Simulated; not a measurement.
Relaxed hypothetical W2N (space group P4/mmm):

```yaml
crystal:
  lattice:
    - [5.88103, 0.00000, 0.00000]
    - [2.94052, 2.94052, 0.00000]
    - [0.00000, 0.00000, 4.12916]
  atoms:
    - { symbol: W, position: [0.00000, 0.00000, 0.00000] }
    - { symbol: W, position: [0.50000, 0.00000, 0.00000] }
    - { symbol: W, position: [0.00000, 0.50000, 0.50000] }
    - { symbol: W, position: [0.50000, 0.50000, 0.50000] }
    - { symbol: N, position: [0.00000, 0.50000, 0.00000] }
    - { symbol: N, position: [0.50000, 0.50000, 0.00000] }
```

The atoms are displaced by Q × the pattern below (from a DFPT mode at M = (0.5, 0.5, 0.0), largest move 1; Q in Å), at fixed cell. It is one choice among 2 degenerate patterns. (q is in reciprocal vectors of the primitive cell; the cell shown is doubled to hold the pattern.)

```tsv
atom	x	y	z
W1	0.000	0.628	0.000
W2	0.000	-0.628	0.000
W3	0.035	0.000	0.000
W4	-0.035	0.000	0.000
N5	1.000	0.000	0.000
N6	-1.000	0.000	0.000
```

Method: LDA (plane waves to 420 eV, PAW, scalar-relativistic). k mesh 16×16×11 (Γ-centred), Fermi-Dirac smearing 0.05 eV. E stands for the smeared free energy. Left out: 2 of 13 points, with atoms too close for the PAW data. With partly filled bands, energies and forces of such displacements shift with the k mesh and the smearing. Spin-orbit coupling is left out, though W is heavy. The relaxation of W2N began in P4/nmm and ended in this group. W2N is run without spin polarisation. W2N was placed on the given prototype; in this space group it isn't among the measured cells at hand, so it is a hypothetical phase, unless it forms under other conditions. W2N was relaxed with its symmetry unable to fall. ΔE is measured from the undisplaced structure.

Successive frames, forces in eV/Å:

```tsv
frame	ΔE (meV/cell)	F on W1	F on W2	F on W3	F on W4	F on N5	F on N6
Q = -0.293 Å	105	(0.000, 0.203, 0.000)	(0.000, -0.203, 0.000)	(-0.394, 0.000, 0.000)	(0.394, 0.000, 0.000)	(2.568, 0.000, 0.000)	(-2.568, 0.000, 0.000)
Q = -0.220 Å	-138	(0.000, -0.877, 0.000)	(0.000, 0.877, 0.000)	(-0.176, 0.000, 0.000)	(0.176, 0.000, 0.000)	(1.293, 0.000, 0.000)	(-1.293, 0.000, 0.000)
Q = -0.147 Å	-152	(0.000, -1.318, 0.000)	(0.000, 1.318, 0.000)	(-0.068, 0.000, 0.000)	(0.068, 0.000, 0.000)	(0.408, 0.000, 0.000)	(-0.408, 0.000, 0.000)
```

What are the energy and the forces in the next frame, Q = -0.073 Å?

ΔE (meV/cell) = -60.

```json
[
 {"atom": "W1", "Fx": "0.000", "Fy": "-1.033", "Fz": "0.000"},
 {"atom": "W2", "Fx": "0.000", "Fy": "1.033", "Fz": "0.000"},
 {"atom": "W3", "Fx": "-0.032", "Fy": "0.000", "Fz": "0.000"},
 {"atom": "W4", "Fx": "0.032", "Fy": "0.000", "Fz": "0.000"},
 {"atom": "N5", "Fx": "-0.020", "Fy": "0.000", "Fz": "0.000"},
 {"atom": "N6", "Fx": "0.020", "Fy": "0.000", "Fz": "0.000"}
]
```

(A displaced cell: forces are minus the slopes of the energy, force constants its curvatures, and phonons follow from these.)
